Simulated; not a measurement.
InSbO4:
```cif
data_In2O8Sb2
_chemical_formula_sum 'In2 Sb2 O8'
_space_group_name_H-M_alt 'I-4'
_space_group_IT_number 82
_space_group_name_Hall 'I -4'
_cell_length_a 5.86996
_cell_length_b 5.86996
_cell_length_c 7.80400
_cell_angle_alpha 90.000
_cell_angle_beta 90.000
_cell_angle_gamma 90.000
loop_
_atom_site_label
_atom_site_type_symbol
_atom_site_symmetry_multiplicity
_atom_site_Wyckoff_symbol
_atom_site_fract_x
_atom_site_fract_y
_atom_site_fract_z
_atom_site_occupancy
In1 In 2 d 0.50000 0.00000 0.25000 1
Sb1 Sb 2 a 0.00000 0.00000 0.00000 1
O1 O 8 g 0.22942 0.14338 0.12694 1
```
(The calculation used a cell of 6 atoms; values per cell refer to that cell.)

Relaxed at zero pressure with r²SCAN in a plane-wave PAW code.

Q: The volume is lowered by 6 % and shape and atoms relax at that volume. What pressure results, and how do the axes share the change?

A: 0.4 GPa; a 0.5 %, b 0.5 %, c -7.0 %; the energy rises by 2 meV/atom.

Q: The gap sampled on the k-mesh is 2.93 eV before. And after?

A: 2.83 eV.

Q: Give the new structure.

A: 
Space group I-4 (No. 82); a = b = 5.9009 Å, c = 7.2590 Å, α = β = γ = 90.00°

| atom | site | symmetry | x | y | z |
|---|---|---|---|---|---|
| In | 2d | -4.. | 0.5000 | 0.0000 | 0.2500 |
| Sb | 2a | -4.. | 0.0000 | 0.0000 | 0.0000 |
| O | 8g | 1 | 0.2256 | 0.1530 | 0.1323 |

The phase is kept; no other phase was compared at this pressure.

The start of the workflow was typed in or built on a structure type; neither database checked (COD, Materials Project) lists it. Its standing as an ambient phase is unchecked. The cell was relaxed with r²SCAN under the symmetry of its start; its stability against distortions is not shown here. The volume moved by 22 % from the start of the relaxation. Spin–orbit coupling is left out wherever it is not named.

Potentials: the earlier of the program's two PAW sets. The files were generated under PBE; for other functionals the program regenerates the frozen cores, and for LDA and PBEsol the local potential too.
